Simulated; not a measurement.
Sc₂F₂N:
```xyz
5
Lattice="3.1064 0.0000 0.0000 -1.5532 2.6902 0.0000 0.0000 0.0000 36.0000" Properties=species:S:1:pos:R:3 pbc="T T F"
F      0.0000     0.0000    15.4528
Sc     1.5532     0.8967    16.7265
N      0.0000     0.0000    18.0000
Sc     0.0000     1.7935    19.2735
F      0.0000     0.0000    20.5472
```
The run is spin-polarised and ferromagnetic, with small parallel moments of about 0.2 μB on the two Sc atoms.
Free-standing layer in the xy plane with vacuum along z and no interaction between images.

Relaxed with r²SCAN+D4.

All from plane-wave PAW r²SCAN+D4, unless another level is named. Give the electronic character.

metallic.

What about the work function?

4.84 eV.

Space group P-3m1 (M2XT2 MXene (hcp sites)-type). The layer was typed in or built on a layer type; whether it exists free-standing was not checked. Symmetry was held in the r²SCAN+D4 relaxation; whether a distortion lowers the energy is not shown. Spin order of the final state: ferromagnetic, the only order run, not a proven ground state. Other orbital occupations within this spin state were not tried. No Hubbard U is applied.

Potentials: the later of the program's two PAW sets.
